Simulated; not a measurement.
**Field gradients of K6MgSb2S8 from run to run**

Cell of run 1: a Materials Project structure (computed, not necessarily an observed phase), taken as it stands.

```xyz
17
Lattice="8.0720 0.0000 0.0000 0.2722 8.2907 0.0000 2.7436 0.2585 8.0309" Properties=species:S:1:pos:R:3 pbc="T T T"
K     7.4241    8.2359    6.0134
K     4.4730    4.0355    2.3621
K     8.6161    5.2682    1.9708
K     3.6871    8.2746    5.6637
K     4.3462    3.8135    6.3230
K     5.8459    0.0667    1.2606
Mg    7.9005    1.8144    3.3223
Sb    8.1881    4.4765    6.0098
Sb    2.3230    0.6005    1.5956
S     5.6062    1.6251    3.9188
S     6.5440    5.5418    4.6681
S     0.3748    1.9574    0.8491
S     9.6018    6.0055    7.1655
S     9.4569    7.9488    3.5086
S     9.6191    3.3110    4.4655
S     2.7011    6.9073    0.2203
S     7.2220    2.9524    7.5403
```

Atom numbers follow the list; atoms alike are taken as one site, whose name carries the number of the first.

All runs are DFT with the program (plane waves and PAW, scalar-relativistic unless spin–orbit coupling is named, Γ-centred meshes, Fermi–Dirac smearing where given) in this cell.

Run 1: PBE, atoms as given; 420 eV, 5×4×4 k-points, smearing 0.05 eV.
Run 2: r2SCAN, atoms as given; 500 eV, 5×4×4 k-points, smearing 0.05 eV.
Run 3: PBEsol, atoms as given; 420 eV, 5×4×4 k-points, smearing 0.05 eV.

```
run  Sb9 V_zz (η)  S11 V_zz (η)  S12 V_zz (η)  S15 V_zz (η)  S16 V_zz (η)
  1  -24.3 (0.36)   21.6 (0.08)  12.42 (0.42)  17.89 (0.28)  14.11 (0.22)
  2  -26.1 (0.34)   21.7 (0.09)  12.68 (0.40)  17.84 (0.26)  14.33 (0.23)
  3             ?             ?             ?             ?             ?
```

V_zz in 10²¹ V/m²; 5 of the 17 sets of like atoms are followed.

**Question.** Estimate the row of run 3.

**Answer.** Sb9: -23.6 (0.36); S11: 21.3 (0.08); S12: 12.34 (0.41); S15: 17.77 (0.28); S16: 13.93 (0.21). It lies nearest to run 1, from whose tensors on these sites it differs by 0.71 at most (largest principal value of the difference, on Sb9).

Without spin–orbit coupling (the program notes it for Sb) the gradients can shift by some per cent, and by up to a factor of two, as the program warns. With these PAW files V_zz is typically within 2 to 3 % of all-electron values, but misses above 10 % occur on Sb. In run 2 the atoms aren't at the calculated equilibrium (largest force 0.31 eV/Å).

Cost: 3 timed runs behind this (inputs of 17 atoms) needed 3.9 to 7.8 min of wall time each, on 2 threads of Intel Xeon at 2.5 GHz (Skylake/Cascade Lake). Launch command: `dft run input.yaml --threads 2 --pin off --max-ram 5120MiB --backend cpu --events-out ev --progress --plain --runs-dir out`. The hosts were shared, and the program was a development build.
